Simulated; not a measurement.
Method: r2SCAN, no spin polarisation; PAW, plane waves to 500 eV, 3×3×5 Γ-centred mesh, fermi-dirac occupations (width 0.1 eV), atoms fixed.

Computed maps in the lattice plane spanned by a (left to right, 8.03 Å, 24 points from zero) and b (bottom to top, 9.60 Å, 26 points from zero), 90° apart, at height 0.250 along c. The fields are smooth PAW ones with compensation charges, not the true ones near nuclei.

Valence density. Digits on a logarithmic scale: 0 up to 0.03 e/Å³, each further digit a factor of 1.6, 9 from 1.3 e/Å³ up:
```
310001223455543223567765
100000124677765322344432
000000135788887531112211
210000146885687531001122
443100136886787531012345
765310135788886421024577
886421024577765310135788
787531012345443100136886
687531001122210000146885
887531112211000000135788
765322344432100000124677
543223567765310001223455
221124688886531235554333
000135787788642478987421
000135885588643699999620
000135788887544799899730
000024678876433699999630
000013456654312479997410
000012344332100245654310
100245654310000012344332
312479997410000013456654
433699999630000024678876
544799899730000135788887
643699999620000135885588
642478987421000135787788
531235554333221124688886
```

ELF. Ten even steps from '0' (0.00) to '9' (0.90):
```
510000001689874003799987
000000027999998400367652
000000158996699830011000
210000169930069851000011
874100169940079961003678
998510058997799840037999
799840037999998510058997
079961003678874100169940
069851000011210000169930
699830011000000000158996
998400367652000000027999
874003799987510000001689
520017998899830015640025
000048970069950289998200
000058940049940698689700
000048993389930894049810
000037999999710798489810
000003689987400499998300
000000012332000035641000
000035641000000000012332
400499998300000003689987
710798489810000037999999
930894049810000048993389
940698689700000058940049
950289998200000048970069
830015640025520017998899
```

Question: The cell is SrBr2. Which atoms lie within 0.2 Å of this plane, and where (fractions of a and b)?

Answer: Sr at (0.25, 0.12), Sr at (0.75, 0.38), Br at (0.36, 0.43), Br at (0.86, 0.07), Br at (0.97, 0.67), Br at (0.47, 0.83). The whole cell:
```xyz
12
Lattice="8.0328 0.0000 0.0000 0.0000 9.6000 0.0000 0.0000 0.0000 4.8240" Properties=species:S:1:pos:R:3 pbc="T T T"
Sr    2.0114    1.1328    1.2060
Sr    6.0214    8.4672    3.6180
Sr    6.0278    3.6672    1.2060
Sr    2.0050    5.9328    3.6180
Br    2.8597    4.1376    1.2060
Br    5.1731    5.4624    3.6180
Br    6.8761    0.6624    1.2060
Br    1.1567    8.9376    3.6180
Br    0.2169    3.1584    3.6180
Br    7.8159    6.4416    1.2060
Br    4.2333    1.6416    3.6180
Br    3.7995    7.9584    1.2060
```

Origin: a known structure type with other elements, at an estimated volume, so it need not be a known compound.

Run time: the run behind this (12 atoms in its input) took 3.3 min (wall time) on one thread (processor not recorded). The program was a development build.
